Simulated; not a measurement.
Input file for the unnamed code:

Unnamed-code input:
```yaml
crystal:
  lattice:
    - [1.4291455976, -6.7888173677, 0.0]
    - [1.4291455976, 6.7888173677, 0.0]
    - [0.0, 0.0, 3.3833149724]
  atoms:
    - { symbol: Al, position: [0.696112423, 0.303887577, 0.25] }
    - { symbol: Al, position: [0.303887577, 0.696112423, 0.75] }
    - { symbol: B, position: [0.469637526, 0.530362474, 0.75] }
    - { symbol: B, position: [0.530362474, 0.469637526, 0.25] }
    - { symbol: Ru, position: [0.0943442399, 0.9056557601, 0.75] }
    - { symbol: Ru, position: [0.9056557601, 0.0943442399, 0.25] }
kpoints:
  mp_grid: { grid: [15, 15, 12] }
basis: { xc_grid: 2 }
hamiltonian:
  xc: pbesol
  pseudopotentials: { kind: paw }
scf:
  occupations: { method: gaussian, width: 0.05 }
relax:
  f_tol: 0.002
  max_steps: 60
  cell: { stress_tol: 0.03 }
output: { eigenvalues: true }
```

Output (shortened):

```
Relaxation: its limit of steps is 60 (relax.max_steps)
basis.fft_grid_basis auto: the FFT boxes are laid along the combinations [[1, 1, 0], [0, 1, 0], [0, 0, 1]] of the cell's own vectors, 2.858, 6.938 and 3.383 Å …
Pseudopotentials: kind: paw
Pseudopotential: Al, paw, valence charge 3
Pseudopotential: B, paw, valence charge 3
Pseudopotential: Ru, paw, valence charge 16
Functional definition: PBEsol
Crystal: 6 atoms, lattice volume = 65.651 Å³
Basis set: ecut = 420 eV, 1305 PW (Γ), FFT grids on a1+a2, a2, a3, exchange–correlation on 40×96×48 points (8 copies of the dense FFT grid, shifted against one another)
Bands: 28, of which v1, the nominal top of the filled ones, is band 22 counted from 1 (21 counted from 0)
Symmetry: 8 space group operations
Space group: Cmcm (ITA 63), of the structure as read, at distance tolerance 4.0e-5 Å
k-points: 448 of 2700
PAW frozen core: Al, regenerated for the run's functional, and the local potential with it
PAW frozen core: B, regenerated for the run's functional, and the local potential with it
PAW frozen core: Ru, regenerated for the run's functional, and the local potential with it
Initial wavefunctions: pseudopotential atomic-orbital guess
Eigensolver: davidson
Functional: x = pbesol(κ = 0.804, μ = 0.12345679012345678), c = pbesol(β = 0.046)
all-band conjugate gradients solve this SCF's bands
SCF 1 converged in 6 iterations: F = -12988.985518 eV  dr2 = 6.82e-8
relax step   1: F+E_penalty+E_count = -12988.98551758 eV  Δ(F+E_penalty+E_count) = +0.000e0 eV  max|allowed force component| = 6.654e-2 eV/Å  Δτ_max = 0.0000 Å  P = -0.057 GPa  Ω = 65.651 Å³  (6 SCF iters, dr2 threshold 1.00e-7 eV, accepted)
density extrapolation: transplant  |δρ|_rms = 4.891e-2 e/Å³  SAD shift = 4.057e-3 e/Å³
Crystal: 6 atoms, lattice volume = 65.603 Å³
Initial density: handed on by an earlier stage of this run
Initial wavefunctions: those handed on with the density
SCF 2 converged in 6 iterations: F = -12988.986144 eV  dr2 = 1.56e-10
relax step   2: F+E_penalty+E_count = -12988.98614384 eV  Δ(F+E_penalty+E_count) = -6.263e-4 eV  max|allowed force component| = 4.697e-2 eV/Å  Δτ_max = 0.0017 Å  P = +0.051 GPa  Ω = 65.603 Å³  energy of the carried Pulay correction = +3.153e-5 eV  (6 SCF …
density extrapolation: transplant  |δρ|_rms = 4.898e-2 e/Å³  SAD shift = 4.184e-3 e/Å³
Crystal: 6 atoms, lattice volume = 65.637 Å³
SCF 3 converged in 6 iterations: F = -12988.986560 eV  dr2 = 2.74e-10
relax step   3: F+E_penalty+E_count = -12988.98656047 eV  Δ(F+E_penalty+E_count) = -4.166e-4 eV  max|allowed force component| = 1.398e-2 eV/Å  Δτ_max = 0.0045 Å  P = -0.127 GPa  Ω = 65.637 Å³  energy of the carried Pulay correction = +9.242e-6 eV  (6 SCF …
density extrapolation: transplant  |δρ|_rms = 4.897e-2 e/Å³  SAD shift = 1.432e-3 e/Å³
Crystal: 6 atoms, lattice volume = 65.598 Å³
SCF 4 converged in 6 iterations: F = -12988.986611 eV  dr2 = 1.18e-11
relax step   4: F+E_penalty+E_count = -12988.98661095 eV  Δ(F+E_penalty+E_count) = -5.049e-5 eV  max|allowed force component| = 3.527e-3 eV/Å  Δτ_max = 0.0005 Å  P = +0.034 GPa  Ω = 65.598 Å³  energy of the carried Pulay correction = +3.482e-5 eV  (6 SCF …
density extrapolation: transplant  |δρ|_rms = 4.900e-2 e/Å³  SAD shift = 4.154e-4 e/Å³
Crystal: 6 atoms, lattice volume = 65.607 Å³
SCF 5 converged in 6 iterations: F = -12988.986608 eV  dr2 = 1.87e-12
relax step   5: F+E_penalty+E_count = -12988.98660758 eV  Δ(F+E_penalty+E_count) = +3.375e-6 eV  max|allowed force component| = 1.211e-3 eV/Å  Δτ_max = 0.0002 Å  P = +0.003 GPa  Ω = 65.607 Å³  energy of the carried Pulay correction = +2.873e-5 eV  (6 SCF …
Crystal: 6 atoms, lattice volume = 65.607 Å³
Initial wavefunctions: pseudopotential atomic-orbital guess (no wavefunctions were taken with the density)
SCF 6 converged in 9 iterations: F = -12988.986568 eV  dr2 = 2.96e-16
relax step   6: F+E_penalty+E_count = -12988.98656762 eV  Δ(F+E_penalty+E_count) = +3.996e-5 eV  max|allowed force component| = 1.211e-3 eV/Å  Δτ_max = 0.0000 Å  P = +0.003 GPa  Ω = 65.607 Å³  stress off target by 1.44e-2 GPa  SCF on the basis re-selected at …
SCF converged after 9 iterations
Stability not checked: this state was not tested for a lower state beside it, because too few of the mixer's solves of this state at the end of the SCF gave a …
Free energy (F): -12988.986568 eV
Harris-Foulkes:  -12988.986568 eV  (|F-HF|=0.00e0)
Internal energy: -12988.982816 eV  (E = F + TS)
E sigma→0 (E₀):  -12988.984692 eV
Entropy (-TS):   -0.003752 eV (-0.625 meV/atom)
Fermi energy:    16.686728 eV
--- Per-component energies (eV) ---
  E_band       = -216.998471
  E_kinetic    = 1182.926445
  E_local      = -4368.612683  (includes V_loc(G=0)·N_el)
  E_nonlocal   = 735.080869
  E_hartree    = 1655.651324
  E_xc         = -526.083904
  E_vxc        = -617.660110  (∫ρ·V_xc dr)
  E_paw        = -7861.389305  (= ΣΔE_a)
  E_vpaw       = -460.035252  (= ΣTr[D̂ρ^β])
  E_aug_tail   = -0.000390  (compensation charges beyond the density's cutoff)
  E_ewald      = -3807.129465
  E_core_change = 0.574292  (= ΣΔE_core)
  E_smearing   = -0.003752  (= −TS)
  E_closure    =  0.000000  (closes the sum)
  Σ components = -12988.986568   (vs F -12988.986568, Δ=0.00e0)
--- Forces (eV/Å), atoms counted from 1 ---
  atom   1  Al     0.00000000     0.00012666     0.00000000
  atom   2  Al     0.00000000    -0.00012666     0.00000000
  atom   3  B      0.00000000    -0.00121142     0.00000000
  atom   4  B      0.00000000     0.00121142     0.00000000
  atom   5  Ru     0.00000000     0.00078746     0.00000000
  atom   6  Ru     0.00000000    -0.00078746     0.00000000
  max |Σ_I F_I| component: 1.08e-19 eV/Å
--- Stress (GPa, compression-positive) ---
        0.013949       0.000000       0.000000
        0.000000      -0.014391       0.000000
        0.000000       0.000000       0.008566
  P = ⅓ Tr σ = 0.0027 GPa (0.027 kbar)
  The stress holds the Pulay correction. Without it, at fixed plane waves, as pw.x and ABINIT print it: P = -0.1015 GPa
  The stress includes an estimate of the error left by incomplete SCF convergence (largest component 0.0000 GPa).
--- Band table (eV; the first three rows and the last of 448) ---
  k-point 0: bands = ["-56.4036", "-56.3916", "-26.5910", "-26.4908", "-26.4738", "-26.4712", "-26.3016", "-26.2589", "3.2997", "6.7244", "6.9126", "10.4812", "11.2008", "11.3314", "11.7614", "12.8581", "13.0760", "14.7124", "14.7860", "14.9917", "15.1291", …
  k-point 1: bands = ["-56.4032", "-56.3917", "-26.5890", "-26.4902", "-26.4738", "-26.4737", "-26.3040", "-26.2632", "3.3831", "6.7848", "7.0118", "10.0055", "11.3707", "11.4811", "11.7632", "12.8680", "13.1258", "14.5389", "14.7805", "14.8038", "15.2025", …
  k-point 2: bands = ["-56.4021", "-56.3918", "-26.5833", "-26.4885", "-26.4809", "-26.4738", "-26.3104", "-26.2748", "3.6294", "6.9651", "7.2999", "9.2250", "11.4683", "11.6033", "11.7620", "12.8940", "13.2408", "14.2166", "14.4611", "14.7816", "15.2093", …
  k-point 447: bands = ["-56.3949", "-56.3949", "-26.5362", "-26.5362", "-26.4779", "-26.4779", "-26.3281", "-26.3281", "5.9871", "5.9871", "8.2511", "8.2511", "10.9834", "10.9834", "12.3673", "12.3673", "13.2108", "13.2108", "15.0143", "15.0143", "15.0293", …
  band table: 28 of 28 bands, residual norms ≤ 1.0e-3 eV
--- Relaxed structure (5 steps of the walk, 5 accepted, 1 SCFs on fresh bases) ---
  F+E_penalty+E_count = -12988.98656762 eV   max|allowed force component| = 1.211e-3 eV/Å   (the final SCF, on the basis selected at the relaxed cell)
to start a new deck from the relaxed geometry:
  cell:  # Å, volume = 65.6073 Å³
    - [1.4269303019878505, -6.767113275753235, 0.0]
    - [1.4269303019878505, 6.767113275753235, 0.0]
    - [0.0, 0.0, 3.3971575699203926]
  atoms:
    - { symbol: Al, position: [0.6962500276750326, 0.30374997232496737, 0.25] }
    - { symbol: Al, position: [0.30374997232496737, 0.6962500276750326, 0.7499999999999999] }
    - { symbol: B, position: [0.46920295585021005, 0.5307970441497902, 0.7499999999999999] }
    - { symbol: B, position: [0.5307970441497902, 0.46920295585021005, 0.25] }
    - { symbol: Ru, position: [0.0943387738570658, 0.9056612261429342, 0.7499999999999999] }
    - { symbol: Ru, position: [0.9056612261429342, 0.0943387738570658, 0.25] }
```

Cost: about 4 core-minutes (a rough figure) on shared cores.

The start of the workflow was typed in or built on a structure type; neither database checked (COD, Materials Project) lists it. Its standing as an ambient phase is unchecked. Symmetry was held in the PBEsol relaxation; whether a distortion lowers the energy is not shown. The run is not spin-polarised. Scalar-relativistic: spin–orbit coupling is off unless named, which matters more the heavier the elements.

Potentials: the later of the program's two PAW sets.

The unnamed code is a plane-wave DFT program.
